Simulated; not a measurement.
Input file for the program:

Input:
```yaml
crystal:
  lattice:
    - [3.1554888235, 0.0, 0.0]
    - [0.0, 3.1554888235, 0.0]
    - [0.0, 0.0, 3.1554888235]
  atoms:
    - { symbol: Ru, position: [0.0, 0.0, 0.0] }
    - { symbol: Ta, position: [0.5, 0.5, 0.5] }
kpoints:
  mp_grid: { grid: [13, 13, 13] }
hamiltonian:
  xc: r2scan
  pseudopotentials: { kind: paw }
scf:
  occupations: { method: gaussian, width: 0.1 }
relax:
  f_tol: 0.01
  max_steps: 60
  cell: { stress_tol: 0.015 }
output: { eigenvalues: true }
```

Output (shortened):

```
Pseudopotential: Ru, paw, valence charge 16
Pseudopotential: Ta, paw, valence charge 13
Functional definition: r2SCAN
Crystal: 2 atoms, lattice volume = 31.420 Å³
Basis set: ecut = 500 eV, 799 PW (Γ), exchange–correlation on 96×96×96 points (64 copies of the dense FFT grid, shifted against one another)
Bands: 19, of which v1, the nominal top of the filled ones, is band 15 counted from 1 (14 counted from 0)
Symmetry: 48 space group operations
Space group: Pm-3m (ITA 221), of the structure as read, at distance tolerance 3.2e-5 Å
k-points: 84 of 2197
SCF iter   1: F=—  HF=-15835.640888 eV  |F-HF|=—  |Δ(HF+E_count)|=         —  Δρ=1.04e-2  dr2=1.46e-2  dr2_τ=3.29e-2  ethr=1.77e-3  ⟨swp⟩=5.2  Hψ=7163  notcnv=0
preconditioner: auto → none
SCF iter   2: F=—  HF=-15835.661188 eV  |F-HF|=—  |Δ(HF+E_count)|=   2.03e-2  Δρ=6.16e-3  dr2=1.31e-2  dr2_τ=1.27e-3  ethr=5.02e-5  ⟨swp⟩=2.1  Hψ=3346  notcnv=0
SCF iter   3: F=—  HF=-15835.663433 eV  |F-HF|=—  |Δ(HF+E_count)|=   2.24e-3  Δρ=8.22e-3  dr2=2.71e-2  dr2_τ=2.70e-3  ethr=4.53e-5  ⟨swp⟩=2.0  Hψ=2120  notcnv=0
SCF iter   4: F=—  HF=-15835.661118 eV  |F-HF|=—  |Δ(HF+E_count)|=   2.32e-3  Δρ=1.38e-3  dr2=2.39e-4  dr2_τ=2.92e-5  ethr=4.53e-5  ⟨swp⟩=2.0  Hψ=1874  notcnv=0
SCF iter   5: F=—  HF=-15835.661296 eV  |F-HF|=—  |Δ(HF+E_count)|=   1.78e-4  Δρ=8.13e-4  dr2=3.35e-4  dr2_τ=1.98e-5  ethr=8.25e-7  ⟨swp⟩=2.0  Hψ=2803  notcnv=0
SCF iter   6: F=—  HF=-15835.661288 eV  |F-HF|=—  |Δ(HF+E_count)|=   7.33e-6  Δρ=6.82e-5  dr2=1.62e-6  dr2_τ=1.04e-7  ethr=8.25e-7  ⟨swp⟩=1.3  Hψ=1654  notcnv=0
SCF iter   7: F=—  HF=-15835.661290 eV  |F-HF|=—  |Δ(HF+E_count)|=   1.89e-6  Δρ=1.56e-5  dr2=5.34e-8  dr2_τ=1.04e-8  ethr=3.45e-10  ⟨swp⟩=4.4  Hψ=7028  notcnv=0
SCF iter   8: F=-15835.661290 eV  HF=-15835.661290 eV  |F-HF|=5.02e-8  |Δ(HF+E_count)|=   1.71e-8  Δρ=9.81e-6  dr2=5.66e-8  dr2_τ=3.90e-9  ethr=1.84e-10  ⟨swp⟩=2.6  Hψ=5970  notcnv=0
SCF 1 converged in 8 iterations: F = -15835.661290 eV  dr2 = 5.66e-8
relax step   1: F+E_penalty+E_count = -15835.66129013 eV  Δ(F+E_penalty+E_count) = +0.000e0 eV  max|allowed force component| = 0.0 eV/Å  Δτ_max = 0.0000 Å  P = -0.297 GPa  Ω = 31.420 Å³  (8 SCF iters, dr2 threshold 1.00e-7 eV, accepted)
Crystal: 2 atoms, lattice volume = 31.308 Å³
iter 1 solved again at ethr=3.63e-6 eV; its pass at ethr=3.10e-3 eV (dr2=1.05e-3 eV) is discarded
SCF iter   1: F=—  HF=-15835.660748 eV  |F-HF|=—  |Δ(HF+E_count)|=         —  Δρ=1.35e-3  dr2=1.05e-3  dr2_τ=4.29e-4  ethr=3.63e-6  ⟨swp⟩=2.0  Hψ=7082  notcnv=0
preconditioner: auto → none
SCF iter   2: F=—  HF=-15835.662457 eV  |F-HF|=—  |Δ(HF+E_count)|=   1.71e-3  Δρ=4.59e-3  dr2=1.15e-2  dr2_τ=9.27e-4  ethr=3.62e-6  ⟨swp⟩=2.0  Hψ=2674  notcnv=0  recentre
SCF iter   3: F=—  HF=-15835.661220 eV  |F-HF|=—  |Δ(HF+E_count)|=   1.24e-3  Δρ=1.88e-4  dr2=1.07e-5  dr2_τ=1.36e-6  ethr=3.62e-6  ⟨swp⟩=2.0  Hψ=2155  notcnv=0
SCF iter   4: F=—  HF=-15835.661224 eV  |F-HF|=—  |Δ(HF+E_count)|=   4.16e-6  Δρ=1.89e-4  dr2=2.02e-5  dr2_τ=1.47e-6  ethr=3.68e-8  ⟨swp⟩=2.0  Hψ=2808  notcnv=0
SCF iter   5: F=—  HF=-15835.661222 eV  |F-HF|=—  |Δ(HF+E_count)|=   1.81e-6  Δρ=4.31e-5  dr2=9.48e-7  dr2_τ=3.63e-8  ethr=3.68e-8  ⟨swp⟩=1.1  Hψ=1607  notcnv=0
SCF iter   6: F=-15835.661222 eV  HF=-15835.661222 eV  |F-HF|=4.65e-8  |Δ(HF+E_count)|=   5.76e-8  Δρ=9.79e-6  dr2=5.52e-8  dr2_τ=4.44e-9  ethr=6.90e-10  ⟨swp⟩=4.4  Hψ=5133  notcnv=0
SCF 2 converged in 6 iterations: F = -15835.661222 eV  dr2 = 5.52e-8
relax step   2: F+E_penalty+E_count = -15835.66122196 eV  Δ(F+E_penalty+E_count) = +6.817e-5 eV  max|allowed force component| = 0.0 eV/Å  Δτ_max = 0.0000 Å  P = +0.661 GPa  Ω = 31.308 Å³  energy of the carried Pulay correction = +5.789e-5 eV  (6 SCF iters, …
Crystal: 2 atoms, lattice volume = 31.385 Å³
iter 1 solved again at ethr=1.66e-6 eV; its pass at ethr=3.10e-3 eV (dr2=4.82e-4 eV) is discarded
SCF iter   1: F=—  HF=-15835.661112 eV  |F-HF|=—  |Δ(HF+E_count)|=         —  Δρ=9.17e-4  dr2=4.86e-4  dr2_τ=2.04e-4  ethr=1.66e-6  ⟨swp⟩=2.0  Hψ=7083  notcnv=0
preconditioner: auto → none
SCF iter   2: F=—  HF=-15835.661924 eV  |F-HF|=—  |Δ(HF+E_count)|=   8.11e-4  Δρ=3.16e-3  dr2=5.51e-3  dr2_τ=4.40e-4  ethr=1.66e-6  ⟨swp⟩=2.0  Hψ=2674  notcnv=0  recentre
SCF iter   3: F=—  HF=-15835.661344 eV  |F-HF|=—  |Δ(HF+E_count)|=   5.80e-4  Δρ=1.27e-4  dr2=4.56e-6  dr2_τ=5.92e-7  ethr=1.66e-6  ⟨swp⟩=2.0  Hψ=2170  notcnv=0
SCF iter   4: F=—  HF=-15835.661341 eV  |F-HF|=—  |Δ(HF+E_count)|=   2.49e-6  Δρ=1.56e-4  dr2=1.34e-5  dr2_τ=9.26e-7  ethr=1.57e-8  ⟨swp⟩=2.0  Hψ=2831  notcnv=0
SCF iter   5: F=—  HF=-15835.661339 eV  |F-HF|=—  |Δ(HF+E_count)|=   1.92e-6  Δρ=2.97e-5  dr2=4.51e-7  dr2_τ=1.85e-8  ethr=1.57e-8  ⟨swp⟩=1.9  Hψ=1891  notcnv=0
SCF iter   6: F=—  HF=-15835.661340 eV  |F-HF|=—  |Δ(HF+E_count)|=   8.94e-7  Δρ=9.49e-6  dr2=4.32e-8  dr2_τ=2.55e-9  ethr=1.55e-9  ⟨swp⟩=1.0  Hψ=1597  notcnv=0
SCF iter   7: F=—  HF=-15835.661340 eV  |F-HF|=—  |Δ(HF+E_count)|=   1.75e-9  Δρ=6.43e-7  dr2=1.64e-10  dr2_τ=2.12e-11  ethr=1.49e-10  ⟨swp⟩=1.5  Hψ=1807  notcnv=0
SCF iter   8: F=—  HF=-15835.661340 eV  |F-HF|=—  |Δ(HF+E_count)|=  7.28e-12  Δρ=1.22e-7  dr2=5.68e-12  dr2_τ=5.15e-13  ethr=1.00e-12  ⟨swp⟩=2.1  Hψ=2679  notcnv=0
SCF iter   9: F=-15835.661340 eV  HF=-15835.661340 eV  |F-HF|=0.00e0  |Δ(HF+E_count)|=    0.00e0  Δρ=1.98e-8  dr2=1.31e-13  dr2_τ=2.20e-14  ethr=1.00e-12  ⟨swp⟩=5.0  Hψ=6153  notcnv=0
SCF 3 converged in 9 iterations: F = -15835.661340 eV  dr2 = 1.31e-13
relax step   3: F+E_penalty+E_count = -15835.66134015 eV  Δ(F+E_penalty+E_count) = -5.002e-5 eV  max|allowed force component| = 0.0 eV/Å  Δτ_max = 0.0000 Å  P =  0.000 GPa  Ω = 31.385 Å³  energy of the carried Pulay correction = +1.796e-5 eV  (9 SCF iters, accepted)
Crystal: 2 atoms, lattice volume = 31.385 Å³
iter 1 solved again at ethr=5.67e-8 eV; its pass at ethr=3.10e-3 eV (dr2=1.65e-5 eV) is discarded
SCF iter   1: F=—  HF=-15835.661332 eV  |F-HF|=—  |Δ(HF+E_count)|=         —  Δρ=2.49e-6  dr2=9.98e-10  dr2_τ=1.29e-9  ethr=5.67e-8  ⟨swp⟩=3.2  Hψ=11692  notcnv=0
preconditioner: auto → none
SCF iter   2: F=—  HF=-15835.661331 eV  |F-HF|=—  |Δ(HF+E_count)|=   1.54e-6  Δρ=5.05e-6  dr2=1.35e-8  dr2_τ=1.14e-9  ethr=3.44e-12  ⟨swp⟩=3.1  Hψ=3880  notcnv=0
SCF iter   3: F=—  HF=-15835.661331 eV  |F-HF|=—  |Δ(HF+E_count)|=   1.39e-9  Δρ=8.79e-7  dr2=1.08e-10  dr2_τ=4.40e-11  ethr=3.44e-12  ⟨swp⟩=2.1  Hψ=2249  notcnv=0
SCF iter   4: F=—  HF=-15835.661331 eV  |F-HF|=—  |Δ(HF+E_count)|=  3.82e-11  Δρ=3.37e-7  dr2=1.62e-11  dr2_τ=3.53e-12  ethr=1.00e-12  ⟨swp⟩=1.0  Hψ=1596  notcnv=0
SCF iter   5: F=-15835.661331 eV  HF=-15835.661331 eV  |F-HF|=5.46e-12  |Δ(HF+E_count)|=  1.27e-11  Δρ=2.61e-8  dr2=2.70e-13  dr2_τ=1.53e-13  ethr=1.00e-12  ⟨swp⟩=4.3  Hψ=6617  notcnv=0
SCF 4 converged in 5 iterations: F = -15835.661331 eV  dr2 = 2.70e-13
relax step   4: F+E_penalty+E_count = -15835.66133069 eV  Δ(F+E_penalty+E_count) = +9.459e-6 eV  max|allowed force component| = 0.0 eV/Å  Δτ_max = 0.0000 Å  P = -0.001 GPa  Ω = 31.385 Å³  stress off target by 7.94e-4 GPa  SCF on the basis re-selected at this …
basis re-selected at this cell: Δ(F+E_penalty+E_count) = +9.459e-6 eV, ΔP =  0.000 GPa vs the last step
the relaxation is at rest under the 48 symmetry operations that the run kept from its start: a minimum is not shown …
SCF converged after 5 iterations
Stability not checked: this state was not tested for a lower state beside it, because too few of the mixer's solves of this state at the end of the SCF gave a …
Free energy (F): -15835.661331 eV
Harris-Foulkes:  -15835.661331 eV  (|F-HF|=5.46e-12)
Internal energy: -15835.645167 eV  (E = F + TS)
E sigma→0 (E₀):  -15835.653249 eV
Entropy (-TS):   -0.016164 eV (-8.082 meV/atom)
Fermi energy:    21.877144 eV
--- Per-component energies (eV) ---
  E_band       = -195.953451
  E_kinetic    = 881.702964
  E_local      = -1911.140112  (includes V_loc(G=0)·N_el)
  E_nonlocal   = 357.498195
  E_hartree    = 642.297064
  E_xc         = -389.099462
  E_vxc        = -489.596769  (∫ρ·V_xc dr)
  E_paw        = -11901.995559  (= ΣΔE_a)
  E_vpaw       = -349.060331  (= ΣTr[D̂ρ^β])
  E_aug_tail   = 0.000145  (compensation charges beyond the density's cutoff)
  E_vtau       = 30.048330  (kinetic-family band-sum trace: ∫τ·v_τ [+ j·A + Jᵃ·Aᵃ] dr)
  E_ewald      = -3513.841167
  E_core_change = -1.067236  (= ΣΔE_core)
  E_smearing   = -0.016164  (= −TS)
  E_closure    = 0.000000  (closes the sum)
  Σ components = -15835.661331   (vs F -15835.661331, Δ=0.00e0)
  [band-id]    e_kinetic+e_local+e_nonlocal+2·e_hartree+e_vxc+e_vpaw+e_augmentation_tail+e_vtau = -195.953449   (vs E_band -195.953451, Δ=1.86e-6)
--- Forces (eV/Å), atoms counted from 1 ---
  atom   1  Ru     0.00000000     0.00000000     0.00000000
  atom   2  Ta     0.00000000     0.00000000     0.00000000
  max |Σ_I F_I| component: 0.0 eV/Å
--- Stress (GPa, compression-positive) ---
       -0.000794       0.000000       0.000000
        0.000000      -0.000794       0.000000
        0.000000       0.000000      -0.000794
  P = ⅓ Tr σ = -0.0008 GPa (-0.008 kbar)
--- Band table (eV; the first three rows and the last of 84) ---
  k-point 0: bands = ["-53.6579", "-48.7368", "-22.8548", "-22.8548", "-22.8548", "-14.4169", "-14.4169", "-14.4169", "12.3908", "15.4594", "15.4594", "19.2041", "19.2041", "19.2041", "22.9323", "22.9323", "26.1153", "26.1153", "26.1153"]
  k-point 1: bands = ["-53.6572", "-48.7362", "-22.8612", "-22.8535", "-22.8535", "-14.4391", "-14.4170", "-14.4170", "12.5315", "15.5302", "15.5668", "19.1892", "19.1892", "19.2488", "22.7646", "22.9898", "25.6353", "25.6353", "26.0194"]
  k-point 2: bands = ["-53.6554", "-48.7345", "-22.8790", "-22.8500", "-22.8500", "-14.5004", "-14.4173", "-14.4173", "12.9411", "15.7407", "15.8664", "19.1535", "19.1535", "19.3785", "22.2957", "23.1419", "24.6687", "24.6687", "25.7508"]
  k-point 83: bands = ["-53.6294", "-48.6949", "-22.9461", "-22.9452", "-22.9452", "-14.7203", "-14.7203", "-14.7176", "17.4673", "17.6231", "17.6231", "18.6381", "18.6381", "18.6760", "21.6259", "21.6259", "26.2632", "26.2632", "29.6499"]
--- Relaxed structure (3 steps of the walk, 2 accepted, 1 SCFs on fresh bases) ---
  F+E_penalty+E_count = -15835.66133069 eV   max|allowed force component| = 0.0 eV/Å   (the final SCF, on the basis selected at the relaxed cell)
  cell:  # Å, volume = 31.3850 Å³
    - [3.1543304019493617, 0.0, 0.0]
    - [0.0, 3.1543304019493617, 0.0]
    - [0.0, 0.0, 3.1543304019493617]
  atoms:
    - { symbol: Ru, position: [-1.7346986259318685e-47, -3.469397251863737e-48, 5.782328753106227e-49] }
    - { symbol: Ta, position: [0.5, 0.5, 0.5] }
```

Cost: about 24 core-seconds (a rough figure) on shared cores.

The workflow started from an entry of the Crystallography Open Database (COD), which files this formula under 2 space groups. Its standing as an ambient phase is unchecked. The r²SCAN relaxation kept the symmetry of its start; its stability against distortions is not shown here. No spin polarisation was allowed. Scalar-relativistic: spin–orbit coupling is off unless named, which matters more the heavier the elements.

Potentials: the later of the program's two PAW sets.

The program is a plane-wave DFT code.
